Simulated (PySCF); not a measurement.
## Data sheet of CCl2 (SMILES Cl[C]Cl)

```
quantity                         value                     level  conditions
--------------------------  ----------  ------------------------  ----------
dipole moment                   0.97 D      HF/def2-TZVPD, PySCF         [1]
dipole moment                   1.16 D     PBE/def2-TZVPD, PySCF         [1]
dipole moment                   1.13 D    PBE0/def2-TZVPD, PySCF         [1]
dipole moment                   1.14 D  r2SCAN/def2-TZVPD, PySCF         [1]
highest occupied level       -10.87 eV      HF/def2-TZVPD, PySCF         [1]
highest occupied level        -6.19 eV     PBE/def2-TZVPD, PySCF         [1]
highest occupied level        -7.55 eV    PBE0/def2-TZVPD, PySCF         [1]
highest occupied level        -6.48 eV  r2SCAN/def2-TZVPD, PySCF         [1]
mean static polarisability  40.3 bohr³      HF/def2-TZVPD, PySCF         [1]
mean static polarisability  45.6 bohr³     PBE/def2-TZVPD, PySCF         [1]
mean static polarisability  43.5 bohr³    PBE0/def2-TZVPD, PySCF         [1]
mean static polarisability  43.9 bohr³  r2SCAN/def2-TZVPD, PySCF         [1]
orbital gap                   11.66 eV      HF/def2-TZVPD, PySCF         [1]
orbital gap                    1.80 eV     PBE/def2-TZVPD, PySCF         [1]
orbital gap                    4.15 eV    PBE0/def2-TZVPD, PySCF         [1]
orbital gap                    2.22 eV  r2SCAN/def2-TZVPD, PySCF         [1]
```

[1] gas phase, geometry PBE0-D3(BJ)/def2-TZVP.

Levels differ between rows, so values are not all on one footing.
